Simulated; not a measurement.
Is this SnPbSe2 stable against decomposition?

These are results of DFT PBE, scalar-relativistic, plane waves, PAW, not measurements. All cells share a 420 eV cutoff and Γ-centred k meshes spaced at most about 0.3 Å⁻¹ (2π included). No spin polarisation.

Formation energies are uncorrected and refer to the elements' standard structures at the same level. The references include grey tin.

All energies are static (0 K, no zero-point motion). Weakly bound directions are ill-defined at this level, which has no dispersion term (SnSe Pnma). These runs have no spin–orbit coupling, which can matter for Pb. The reference form of Se is held partly by dispersion forces, which this level lacks.

The competitors are the elements and 5 reference phases of this chemical system (from databases or known types: PbSe, Sn3Pb, SnPb3, SnSe, SnSe2), relaxed at the same level; other known phases may be missing.

The candidate was reached from: a relaxed cell, shaken at random and relaxed again.

```cif
data_structure
_symmetry_space_group_name_H-M 'Pm'
_symmetry_Int_Tables_number 6
_cell_length_a 4.3813
_cell_length_b 4.3362
_cell_length_c 6.1929
_cell_angle_alpha 90.000
_cell_angle_beta 90.556
_cell_angle_gamma 90.000
_cell_volume 117.65
loop_
_atom_site_label
_atom_site_type_symbol
_atom_site_symmetry_multiplicity
_atom_site_Wyckoff_symbol
_atom_site_fract_x
_atom_site_fract_y
_atom_site_fract_z
_atom_site_occupancy
Sn1 Sn 1 b 0.47595 0.50000 0.51661 1
Pb1 Pb 1 a 0.99307 0.00000 0.00755 1
Se1 Se 1 a 0.02800 0.00000 0.49742 1
Se2 Se 1 b 0.50297 0.50000 0.97842 1
```

Question: Where does it stand against these competitors?

Answer: Too close to call. Its formation energy is -0.498 eV/atom. The lowest competing mixture at this composition is this:

```csv
phase,space group,source,share of atoms,ΔE_f (eV/atom)
PbSe,Fm-3m (No. 225),Materials Project,0.5000,-0.565
SnSe,Pnma (No. 62),Materials Project,0.5000,-0.438
```

The mixture lies at -0.501 eV/atom, and the candidate lies level with it within the noise. The candidate matches no cell in the subsets of the Crystallography Open Database and the Materials Project at hand.
